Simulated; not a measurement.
BaTiB2O6 in space group R-3 (No. 148; Ba on 3a, Ti on 3b, B on 6c, O on 18f) at seven volumes, DFT-r²SCAN with PAW potentials, shape and atoms relaxed at each. One row is withheld.

| V (Å³/atom) | P (GPa) | gap on the k-mesh (eV) |
|---|---|---|
| 10.949 | 10.37 | 2.96 |
| 11.310 | 6.19 | 2.95 |
| 11.670 | 2.81 | 2.94 |
| 12.031 | 0.01 | 2.91 |
| 12.392 | -2.43 | 2.88 |
| 12.753 | ? | ? |
| 13.114 | -6.44 | 2.81 |

Problem. Fit the shown pressures and predict the withheld one.

Solution. P = (3/2)B₀(x^(7/2) − x^(5/2))[1 + (3/4)(B′ − 4)(x − 1)] with x = (V₀/V)^(2/3). Least squares on the six rows gives V₀ = 12.026 Å³/atom, B₀ = 89.3 GPa, B′ = 4.42. At V = 12.753, x = 0.9616 and P = -4.60 GPa. The run itself gave -4.55 GPa.

Problem. Do the same for the gap.

Solution. A parabola in y = ln(V/V₀) gives E_g = 2.91 + (-0.9)y + (-4)y² eV; at y = 0.0587 that is 2.85 eV. The run gave 2.86 eV.

The workflow started from a Materials Project entry (that database holds measured and hypothetical structures alike); the Crystallography Open Database files this formula in space group No. 148, but the cells were not matched. Whether it is the stable phase at ambient conditions was not checked. The cell was relaxed with r²SCAN under the symmetry of its start; whether a distortion lowers the energy is not shown. The run is not spin-polarised. Scalar-relativistic: spin–orbit coupling is off unless named, which matters more the heavier the elements.

Potentials: the later of the program's two PAW sets.
